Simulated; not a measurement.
A distorted cell of TiCdO3 (space group R-3):

```
CELL_PARAMETERS angstrom
      2.59070     1.49574     4.86991
     -2.59070     1.49574     4.86991
      0.00000    -2.99149     4.86991
ATOMIC_POSITIONS crystal
  Ti 0.85775 0.86564 0.82791
  Ti 0.15689 0.16477 0.12704
  Cd 0.64019 0.63375 0.63625
  Cd 0.36673 0.36029 0.36279
  O  0.78524 0.43215 0.06337
  O  0.18138 0.55575 0.99036
  O  0.03460 0.80837 0.47185
  O  0.96159 0.20451 0.59545
  O  0.41060 0.01154 0.81218
  O  0.53420 0.93854 0.20832
```

Level of theory: LDA (plane waves to 420 eV, PAW, scalar-relativistic). k mesh 8×8×8 (Γ-centred), Fermi-Dirac smearing 0.05 eV. Stress and pressure are positive under compression. TiCdO3 is run without spin polarisation. TiCdO3 was relaxed with its symmetry unable to fall.

Q: Predict the force on every atom, in eV/Å.

A: 
```json
[
 {"atom": "Ti1", "Fx": "-0.077", "Fy": "-2.166", "Fz": "0.763"},
 {"atom": "Ti2", "Fx": "0.307", "Fy": "-0.976", "Fz": "-0.148"},
 {"atom": "Cd3", "Fx": "-0.718", "Fy": "0.015", "Fz": "-0.042"},
 {"atom": "Cd4", "Fx": "-0.393", "Fy": "-0.227", "Fz": "-0.090"},
 {"atom": "O5", "Fx": "0.254", "Fy": "0.458", "Fz": "-0.084"},
 {"atom": "O6", "Fx": "0.080", "Fy": "0.675", "Fz": "-0.069"},
 {"atom": "O7", "Fx": "0.430", "Fy": "1.096", "Fz": "-1.824"},
 {"atom": "O8", "Fx": "0.140", "Fy": "0.223", "Fz": "-0.501"},
 {"atom": "O9", "Fx": "-0.161", "Fy": "0.584", "Fz": "0.932"},
 {"atom": "O10", "Fx": "0.137", "Fy": "0.318", "Fz": "1.064"}
]
```

Q: What is the stress tensor (GPa)?

A: 
```
   2.67     1.41    -0.74
   1.41     2.30    -0.75
  -0.74    -0.75     3.64
```
The pressure, a third of the trace, is 2.87 GPa.

(For displaced atoms, the force is minus the slope of the energy, and its curvature is a force constant, which sets phonon frequencies.)
